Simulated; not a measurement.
W$_{2}$H$_{2}$NO$_{2}$:
```yaml
crystal:
  lattice:
    - [2.81220, 0.00000, 0.00000]
    - [-1.40610, 2.43544, 0.00000]
    - [0.00000, 0.00000, 42.00000]
  atoms:
    - { symbol: H, position: [0.33333, 0.66667, 0.40611] }
    - { symbol: O, position: [0.33333, 0.66667, 0.42956] }
    - { symbol: W, position: [0.66667, 0.33333, 0.46446] }
    - { symbol: N, position: [0.00000, 0.00000, 0.50000] }
    - { symbol: W, position: [0.33333, 0.66667, 0.53554] }
    - { symbol: O, position: [0.66667, 0.33333, 0.57044] }
    - { symbol: H, position: [0.66667, 0.33333, 0.59389] }
```
Free-standing layer in the xy plane with vacuum along z and no interaction between images.

Relaxed with PBE. Special points in fractions of this cell's reciprocal vectors: Γ (0.000, 0.000, 0.000); M (0.500, 0.000, 0.000); K (0.333, 0.333, 0.000).

Q: List the band energies nearest the Fermi level at these points for PBE in a plane-wave PAW code.

A: In eV from the Fermi level; about four levels below and three above (degenerate sets whole), none deeper than 8.9 eV; … stands for higher levels left out; points with the same levels are listed once.

```json
[
 {"k": "Γ", "below": "-0.25 -0.21 -0.10 -0.10", "above": "1.36 1.36 2.16"},
 {"k": "M", "below": "-5.99 -5.05 -4.28 -3.05", "above": "1.76 1.83 2.33"},
 {"k": "K", "below": "-1.13 -0.63 -0.63 -0.26", "above": "1.47 1.47 …"}
]
```

Space group P-3m1 (M2XT2 MXene (fcc sites)-type). The layer was typed in or built on a layer type; whether it exists free-standing was not checked. Symmetry was held in the PBE relaxation; whether a distortion lowers the energy is not shown. The workflow began spin-polarised and lost its moments. No Hubbard U is applied. Spin–orbit coupling is left out wherever it is not named.

Potentials: the later of the program's two PAW sets.
